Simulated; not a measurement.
An input:

Input:
```yaml
crystal:
  lattice:
    - [6.3062394755, 0.0, 0.0]
    - [0.0, 6.3062394755, 0.0]
    - [0.0, 0.0, 6.3062394755]
  atoms:
    - { symbol: Zn, position: [0.5, 0.5, 0.0] }
    - { symbol: Zn, position: [0.0, 0.5, 0.5] }
    - { symbol: Zn, position: [0.0, 0.0, 0.0] }
    - { symbol: Zn, position: [0.5, 0.0, 0.5] }
    - { symbol: Se, position: [0.1082585917, 0.8917414083, 0.3917414083] }
    - { symbol: Se, position: [0.8917414083, 0.1082585917, 0.6082585917] }
    - { symbol: Se, position: [0.3917414083, 0.1082585917, 0.8917414083] }
    - { symbol: Se, position: [0.6082585917, 0.8917414083, 0.1082585917] }
    - { symbol: Se, position: [0.6082585917, 0.6082585917, 0.6082585917] }
    - { symbol: Se, position: [0.3917414083, 0.3917414083, 0.3917414083] }
    - { symbol: Se, position: [0.8917414083, 0.3917414083, 0.1082585917] }
    - { symbol: Se, position: [0.1082585917, 0.6082585917, 0.8917414083] }
kpoints:
  mp_grid: { grid: [5, 5, 5] }
  band_path:
    path:
      - [[0.0, 0.0, 0.0], [0.0, 0.5, 0.0], [0.5, 0.5, 0.0], [0.0, 0.0, 0.0], [0.5, 0.5, 0.5], [0.0, 0.5, 0.0]]  # Γ-X-M-Γ-R-X
      - [[0.5, 0.5, 0.5], [0.5, 0.5, 0.0], [0.5, 0.0, 0.0]]  # R-M-X_1
      - [VBM, CBM]
    npoints: 16
hamiltonian:
  xc: r2scan
  pseudopotentials: { paw: { folder: ./paw }, kind: paw }
scf:
  n_extra_bands: 24
  convergence: { dr2_threshold: 0.0000000001 }
  occupations: { method: fixed }
checkpoint: { write: static.run }
output:
  forces: true
  stress: true
  eigenvalues: true
  cutoff_correction: 700 eV
  dos:
    e_range: [-15.0, 12.0]
    de: 0.05
    nscf_kmesh: { grid: [7, 7, 7] }
    projected: { site_lists: { cell: [Se, Zn] } }
```

Question: How many symmetry operations and irreducible k-points will the run report?

Answer: 24 operations, 11 of 125 k-points.

Question: With a cutoff of 500 eV, how many plane waves at Γ?

Answer: 6403.

It took about 6 core-minutes (a rough figure) on shared server cores.

Space group Pa-3. The first step of the workflow began from a Materials Project structure, measured or hypothetical; the Crystallography Open Database copy checked does not list it. Whether it is the stable phase at ambient conditions was not checked. The cell was relaxed with r²SCAN under the symmetry of its start; whether a distortion lowers the energy is not shown.

Potentials: the earlier of the program's two PAW sets. The files were generated under PBE; for other functionals the program regenerates the frozen cores, and for LDA and PBEsol the local potential too.

The program is a plane-wave DFT code.
